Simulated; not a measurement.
**C4H8O2 · CHBr3: crystal against free molecules**

Theory: DFT PBE+D3(BJ), scalar-relativistic, plane waves, PAW.

Cutoff 420 eV; k points 6×2×4 on the computed 38-atom cell (Γ-centred); Gaussian smearing, width 0.02 eV; no spin polarisation.

The relaxed primitive cell holds 2 C4H8O2 and 2 CHBr3 (symmetry kept; residual pressure -0.01 GPa). Each molecule is also computed alone in a box with 9 Å or more between images, first as cut from the crystal, then relaxed.

```
CELL_PARAMETERS angstrom
4.19117 0.00000 0.04944
0.00000 19.05909 0.00000
-1.66446 0.00000 5.81077
ATOMIC_POSITIONS crystal
H 0.78309 0.38306 0.93150
H 0.21691 0.88306 0.06850
H 0.21691 0.61694 0.06850
H 0.78309 0.11694 0.93150
H 0.19765 0.41012 0.95112
H 0.80235 0.91012 0.04888
H 0.80235 0.58988 0.04888
H 0.19765 0.08988 0.95112
H 0.43145 0.50098 0.22759
H 0.56855 0.00098 0.77241
H 0.56855 0.49902 0.77241
H 0.43145 0.99902 0.22759
H 0.17296 0.53634 0.39448
H 0.82704 0.03634 0.60552
H 0.82704 0.46366 0.60552
H 0.17296 0.96366 0.39448
H 0.69783 0.25000 0.62223
H 0.30217 0.75000 0.37777
C 0.95036 0.42838 0.95738
C 0.04964 0.92838 0.04262
C 0.04964 0.57162 0.04262
C 0.95036 0.07162 0.95738
C 0.17662 0.51633 0.22494
C 0.82338 0.01633 0.77506
C 0.82338 0.48367 0.77506
C 0.17662 0.98367 0.22494
C 0.43530 0.25000 0.61661
C 0.56470 0.75000 0.38339
Br 0.23857 0.33450 0.45590
Br 0.76143 0.83450 0.54410
Br 0.76143 0.66550 0.54410
Br 0.23857 0.16550 0.45590
Br 0.40525 0.25000 0.93292
Br 0.59475 0.75000 0.06708
O 0.96740 0.45531 0.18205
O 0.03260 0.95531 0.81795
O 0.03260 0.54469 0.81795
O 0.96740 0.04469 0.18205
```

The lattice energy is -0.643 eV (-62.1 kJ/mol) a molecule against the relaxed free molecules, without zero-point or thermal terms. Free molecules keep the site symmetry that they have in the crystal, and one conformer stands for all of a formula. The molecules are strained by 0.005 eV each in the crystal, which takes 116.4 Å³ a molecule. The gap on the mesh is 2.50 eV in the crystal and 4.93 eV, 3.88 eV between the free molecule's highest filled and lowest empty level.

The start is a cell measured at 200 K (doi:10.1039/c2ce26191j), with 117.33 Å³ a molecule; a static calculation leaves out thermal expansion, so the difference isn't the functional's error alone.

Cost: 5 runs of about 15 core-minutes in all, on Arm Neoverse V2 (shared hosts).